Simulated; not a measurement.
## CaZn$_{2}$As$_{2}$: vacancy hop by nudged elastic band

The input file (plane waves):

```yaml
crystal:
  lattice:
    - [8.32072558, 9.1e-07, 0.0]
    - [-4.160362, 7.20596018, 0.0]
    - [0.0, 0.0, 7.007241]
  atoms:
    - { symbol: As, position: [0.16369253, 0.32884604, 0.25865722] }
    - { symbol: As, position: [0.3363357, 0.16905705, 0.74030094] }
    - { symbol: Ca, position: [-0.00201742, -0.0023163, 0.0039795] }
    - { symbol: Zn, position: [0.16547543, 0.33295098, 0.63162557] }
    - { symbol: Zn, position: [0.33430251, 0.16828868, 0.3679246] }
    - { symbol: As, position: [0.16708585, 0.83100166, 0.25771323] }
    - { symbol: As, position: [0.33555846, 0.66790593, 0.74090246] }
    - { symbol: Zn, position: [0.16462141, 0.8356396, 0.63414873] }
    - { symbol: Zn, position: [0.3287047, 0.66461924, 0.37240552] }
    - { symbol: As, position: [0.66512255, 0.33378123, 0.26085577] }
    - { symbol: As, position: [0.83559906, 0.16797749, 0.73711938] }
    - { symbol: Ca, position: [0.49609499, -0.00641871, 0.00145121] }
    - { symbol: Zn, position: [0.65991533, 0.32542438, 0.62727424] }
    - { symbol: Zn, position: [0.83103646, 0.16747378, 0.3686674] }
    - { symbol: As, position: [0.66818306, 0.83608111, 0.25311645] }
    - { symbol: As, position: [0.83118922, 0.66728757, 0.74342366] }
    - { symbol: Ca, position: [0.50258154, 0.50040986, 0.0016922] }
    - { symbol: Zn, position: [0.66641909, 0.83260219, 0.62967036] }
    - { symbol: Zn, position: [0.83115681, 0.66626405, 0.36687953] }
kpoints:
  mp_grid: { grid: [2, 2, 2] }
magnetization:
  spin_polarized: false
scf:
  occupations: { method: gaussian, width: 0.1 }
hamiltonian:
  pseudopotentials: { kind: paw }
  xc: pbe
basis:
  ecutwfc: 420
neb:
  images: 5
  relax_end_points: true
  climbing: true
  f_tol: 0.1
  max_iterations: 40
  order_check: false
  final_atoms:
    - { symbol: As, position: [0.16369253, 0.32884604, 0.25865722] }
    - { symbol: As, position: [0.3363357, 0.16905705, 0.74030094] }
    - { symbol: Ca, position: [-0.00201742, -0.0023163, 0.0039795] }
    - { symbol: Zn, position: [0.16547543, 0.33295098, 0.63162557] }
    - { symbol: Zn, position: [0.33430251, 0.16828868, 0.3679246] }
    - { symbol: As, position: [0.16708585, 0.83100166, 0.25771323] }
    - { symbol: As, position: [0.33555846, 0.66790593, 0.74090246] }
    - { symbol: Zn, position: [0.16462141, 0.8356396, 0.63414873] }
    - { symbol: Zn, position: [0.3287047, 0.66461924, 0.37240552] }
    - { symbol: As, position: [0.66512255, 0.33378123, 0.26085577] }
    - { symbol: As, position: [0.83559906, 0.16797749, 0.73711938] }
    - { symbol: Ca, position: [0.49609499, -0.00641871, 0.00145121] }
    - { symbol: Zn, position: [0.65991533, 0.32542438, 0.62727424] }
    - { symbol: Zn, position: [0.83103646, 0.16747378, 0.3686674] }
    - { symbol: As, position: [0.66818306, 0.83608111, 0.25311645] }
    - { symbol: As, position: [0.83118922, 0.66728757, 0.74342366] }
    - { symbol: Ca, position: [1.00059709, 0.50647503, -0.00337298] }
    - { symbol: Zn, position: [0.66641909, 0.83260219, 0.62967036] }
    - { symbol: Zn, position: [0.83115681, 0.66626405, 0.36687953] }
```

Run with:

```bash
dft run input.yaml --threads 4 --pin off --max-ram 8192MiB --backend cpu --events-out ev --progress --plain --runs-dir out
```

Origin of the cell: a database entry, scaled a little.

The cell is 2×2×1 cells of CaZn2As2 with one Ca taken out; atom 17 (Ca) hops into the empty site, 4.12 Å away before the end points are relaxed. All atoms were shaken by about 0.02 Å first.

Output (shortened):

```
SCF iter   1: F=—  HF=-70860.960302 eV  Δρ=1.56e-3  dr2=1.54e-2  defer=37
SCF iter   2: F=—  HF=-70860.961893 eV  Δρ=8.26e-4  dr2=5.29e-3  defer=52
SCF iter   3: F=—  HF=-70860.961077 eV  Δρ=5.62e-4  dr2=1.25e-3  defer=52
[… 2 lines left out …]
SCF iter   6: F=—  HF=-70860.960405 eV  Δρ=1.22e-5  dr2=8.50e-7  defer=52
SCF iter   7: F=—  HF=-70860.960405 eV  Δρ=6.77e-6  dr2=1.67e-7  defer=52
SCF iter   8: F=-70860.960405 eV  HF=-70860.960405 eV  Δρ=1.61e-6  dr2=2.09e-8
NEB iter   1: max|band force component| = 6.450e0 eV/Å  barrier→ = 5.1759 eV  barrier← = 5.1758 eV  Δτ_max = 0.2000 Å  (64 SCF iters)
NEB iter   2: max|band force component| = 2.625e0 eV/Å  barrier→ = 2.8797 eV  barrier← = 2.8796 eV  Δτ_max = 0.1671 Å  (44 SCF iters)
NEB iter   3: max|band force component| = 7.832e-1 eV/Å  barrier→ = 2.2147 eV  barrier← = 2.2146 eV  Δτ_max = 0.1243 Å  (41 SCF iters)
NEB iter   4: max|band force component| = 1.609e-1 eV/Å  barrier→ = 2.0477 eV  barrier← = 2.0476 eV  CI = image 3  Δτ_max = 0.0787 Å  (39 SCF iters)
NEB iter   5: max|band force component| = 1.184e-1 eV/Å  barrier→ = 2.0238 eV  barrier← = 2.0237 eV  CI = image 3  Δτ_max = 0.0098 Å  (39 SCF iters)
NEB iter   6: max|band force component| = 2.498e-2 eV/Å  barrier→ = 2.0211 eV  barrier← = 2.0210 eV  CI = image 3  Δτ_max = 0.0000 Å  (30 SCF iters)
--- NEB band (7 images, 6 band iterations, 257 SCF iterations, 34 more in tests of the images' electronic states and relaxations of end points) ---
  forward barrier  = 2.021088 eV
  backward barrier = 2.020977 eV
  lagrangian_above_aufbau_ev (what the smearing adds, to first order; not taken off the barriers): saddle image -0.030095 eV, end points -0.005348 and -0.005473 eV
  climbing image's point = of an order that was not read
  energies are F+E_penalty+E_count in eV, relative to image 0
  image     s (Å)  Δ vs image 0  max|band force component| (eV/Å)
      0    0.0000      0.000000                                 —
      1    0.7842      0.405480                          6.145e-3
      2    1.5684      1.381320                          1.626e-2
  *   3    2.3526      2.021088                          2.498e-2
      4    3.1369      1.381102                          1.489e-2
      5    3.9212      0.405181                          6.219e-3
      6    4.7056      0.000111                                 —
```

The converged band:

| image | path over all atoms (Å) | ΔF (eV) | Ca x | y | z (Å) |
| --- | --- | --- | --- | --- | --- |
| 0 | 0.00 | 0.000 | 2.07 | 3.60 | 0.00 |
| 1 | 0.78 | 0.405 | 2.66 | 3.60 | 0.00 |
| 2 | 1.57 | 1.381 | 3.38 | 3.60 | 0.00 |
| 3 | 2.35 | 2.021 | 4.15 | 3.60 | 0.00 |
| 4 | 3.14 | 1.381 | 4.93 | 3.60 | 0.00 |
| 5 | 3.92 | 0.405 | 5.65 | 3.60 | 0.00 |
| 6 | 4.71 | 0.000 | 6.23 | 3.60 | 0.00 |

Highest image (3), forces in eV/Å:

```xyz
19
Lattice="8.321 0.000 0.000 -4.160 7.206 0.000 0.000 0.000 7.007" Properties=species:S:1:pos:R:3:forces:R:3 pbc="T T T" image=3
As   -0.007    2.344    1.853    0.000   -0.014   -0.008
As    2.120    1.368    5.324    0.012   -0.005   -0.004
Ca   -0.007    0.145   -0.004    0.000    0.010    0.003
Zn   -0.007    2.463    4.420    0.000   -0.001    0.005
Zn    1.921    1.017    2.659    0.003   -0.007   -0.012
As   -2.133    5.831    1.679   -0.012    0.004    0.007
As   -0.006    4.855    5.151    0.000    0.014    0.008
Zn   -1.934    6.181    4.345   -0.002    0.005    0.011
Zn   -0.007    4.736    2.583    0.000    0.004   -0.005
As    4.154    1.965    2.095    0.000    0.025   -0.014
As    6.188    1.368    5.324   -0.012   -0.005   -0.004
Ca    4.154   -0.152    0.000    0.000   -0.014   -0.002
Zn    4.154    2.548    4.399    0.000    0.004   -0.005
Zn    6.386    1.018    2.659   -0.003   -0.007   -0.012
As    2.120    5.831    1.679    0.012    0.004    0.007
As    4.154    5.233    4.909    0.000   -0.022    0.014
Ca    4.154    3.597   -0.003    0.000    0.006    0.009
Zn    1.921    6.181    4.345    0.002    0.005    0.011
Zn    4.154    4.650    2.606    0.000   -0.006   -0.008
```

Barrier of this path: 2.02 eV forwards, 2.02 eV backwards, after 6 band iterations.

Caveats: the k mesh is coarse if the cell is a metal; a small cell with a neutral vacancy and no spin, whose shape can make like sites unlike; the cell is held at a rescaled volume, and strain moves barriers; the hop was drawn among near neighbours and need not be the easiest path; few images and a loose tolerance, and neither the top nor the ends were tested for their order.

The run took 4.3 min on 4 threads of Intel(R) Xeon(R) 6975P-C (Granite Rapids), with other jobs on the host, peak memory 3.2 GiB, from the program's own first density.
